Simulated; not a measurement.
**LuHg: stiffness from a series of strains**

```xyz
2
Lattice="3.6070 0.0000 0.0000 0.0000 3.6070 0.0000 0.0000 0.0000 3.6070" Properties=species:S:1:pos:R:3 pbc="T T T"
Lu    1.8035    1.8035    1.8035
Hg    0.0000    0.0000    0.0000
```

Atoms are numbered in the order listed.

The geometry is COD entry 1523433, unchecked; take it as a test cell.

Spin–orbit coupling is left out, though it moves levels of the heavy atoms by tenths of an eV or more.

These are results of an electronic-structure code, DFT, LDA, all-electron LAPW, scalar-relativistic, not measurements.

Sampling and basis: a Γ-centred 10×10×10 k mesh, Fermi–Dirac smearing of 0.05 eV, basis error target 0.25 meV/atom, no spin polarisation.

The strain is applied along the Cartesian axes of the cell as listed (the other components stay zero). Fractional coordinates are held (clamped ions).

σ is the change of stress from the unstrained cell, whose pressure is -4.17 GPa (positive in compression); in σ tension is positive, so slopes are stress–strain coefficients at that pressure. In a metal the k mesh adds noise.

Only quantities that a quadratic follows smoothly over the whole series are listed; rougher ones are left out.

```tsv
εxx = εyy	σzz (GPa)	σxx (GPa)
-0.0200	-2.54	-3.44
-0.0100	-1.18	-1.64
0.0000	0.00	0.00
0.0200	1.92	2.82
```

(1) Fit the series and read off the stiffness at zero strain.

(2) One run, at εxx = εyy = 0.0100, is withheld. Predict its row.

Answers

(1) Least-squares fits y = p0 + p1 x + p2 x² to the rows give σzz (GPa): p1 = 111, p2 = -790; σxx (GPa): p1 = 156, p2 = -780. So 2 C12 = 111 GPa and C11 + C12 = 156 GPa.

(2) The fits give 1.04, 1.49; the run gave 1.02, 1.49.

Cost: 5 timed runs behind this (inputs of 2 atoms) took 29 s to 1.8 min of wall time each (median 91 s), on one thread of Arm Neoverse V1 or Intel Xeon 6975P-C (Granite Rapids). Launch command: `dft run input.yaml --threads 1 --pin off --max-ram 3072MiB --backend cpu --events-out ev --progress --plain --runs-dir out`. The hosts were shared, so the times are rough. The program was a development build.
